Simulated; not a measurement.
Values for one crystal, relaxed and computed with r²SCAN in a plane-wave PAW code; other levels are named.

| Property | Value |
|---|---|
| Volume per atom | 14.07 Å³ |
| Electronic character | metallic (no gap) |
| Bulk modulus (Birch–Murnaghan fit) | 117 GPa |
| Formation energy from the elements (no fitted shifts) | -1.92 eV/atom |
| Gap with spin–orbit coupling | none (metallic) |
| Density of states at the Fermi level | 0.35 states/eV per atom (mean over ±0.08 eV) |
| Pressure derivative B′ | 5.0 |

### Question
Pick the material that matches.
(A) Zr2O, R-3m (Zr on 6c, O on 3a)
(B) ScGeO, P4/nmm (Sc on 2c, Ge on 2a, O on 2c)
(C) Ti5Ge3, P6_3/mcm (Ti on 6g, Ti on 4d, Ge on 6g)
(D) Na2IrO3, C2/m (Pearson symbol mS24)

### Answer
B, ScGeO, P4/nmm (Sc on 2c, Ge on 2a, O on 2c)

The start of the workflow was typed in or built on a structure type; neither database checked (COD, Materials Project) lists it. Its standing as an ambient phase is unchecked. The r²SCAN relaxation kept the symmetry of its start; its stability against distortions is not shown here. No spin polarisation was allowed. The references are the lowest solids computed at this level, not always the standard phases (solids in place of the gases). Scalar-relativistic: spin–orbit coupling is off unless named, which matters more the heavier the elements.

Potentials: the earlier of the program's two PAW sets. The files were generated under PBE; for other functionals the program regenerates the frozen cores, and for LDA and PBEsol the local potential too.
